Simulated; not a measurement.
# Is this Mg3Ni2Se5 stable against decomposition?

The calculation used DFT PBE, scalar-relativistic, plane waves, PAW. All cells share a 420 eV cutoff and Γ-centred k meshes spaced at most about 0.3 Å⁻¹ (about 0.25 or finer for metals, 2π included). Spin is collinear in cells that carry moments; the others ran without spin or lost their moments.

Energies over the elements count from the elements' standard structures at the same level, with no fitted energy shifts.

All energies are static (0 K, no zero-point motion). No Hubbard U is applied to the 3d shell of Ni. The reference form of Se is held partly by dispersion forces, which this level lacks. Another magnetic order may lie lower.


The candidate was reached from: Mg and Ni ordered on rock salt sites.

```cif
data_structure
_symmetry_space_group_name_H-M 'P 1'
_symmetry_Int_Tables_number 1
_cell_length_a 13.4572
_cell_length_b 13.4572
_cell_length_c 13.4572
_cell_angle_alpha 163.929
_cell_angle_beta 163.929
_cell_angle_gamma 22.803
_cell_volume 186.72
loop_
_atom_site_label
_atom_site_type_symbol
_atom_site_fract_x
_atom_site_fract_y
_atom_site_fract_z
_atom_site_occupancy
Mg1 Mg 0.50000 0.50000 0.00000 1
Mg2 Mg 0.69951 0.69951 0.00000 1
Mg3 Mg 0.30049 0.30049 0.00000 1
Ni1 Ni 0.90218 0.90218 0.00000 1
Ni2 Ni 0.09782 0.09782 0.00000 1
Se1 Se 0.00000 0.00000 0.00000 1
Se2 Se 0.59892 0.59892 0.00000 1
Se3 Se 0.19407 0.19407 0.00000 1
Se4 Se 0.80593 0.80593 0.00000 1
Se5 Se 0.40108 0.40108 0.00000 1
```

Q: Into what would it decompose?

A: Its formation energy is -0.694 eV/atom. The lowest competing mixture at this composition is this:

```
 phase       space group             source  share of atoms  ΔE_f (eV/atom)
  MgSe  P6_3mc (No. 186)  Materials Project          0.6000          -1.261
Ni3Se2     R32 (No. 155)                COD          0.1667          -0.263
Ni3Se4   Fd-3m (No. 227)  Materials Project          0.2333          -0.307
```

The mixture lies at -0.872 eV/atom, and the candidate lies at least 178 meV/atom above it. The candidate matches no cell in the subsets of the Crystallography Open Database and the Materials Project at hand. Whether it is a true minimum wasn't tested by phonons. It carries parallel moments up to 0.2 μB.
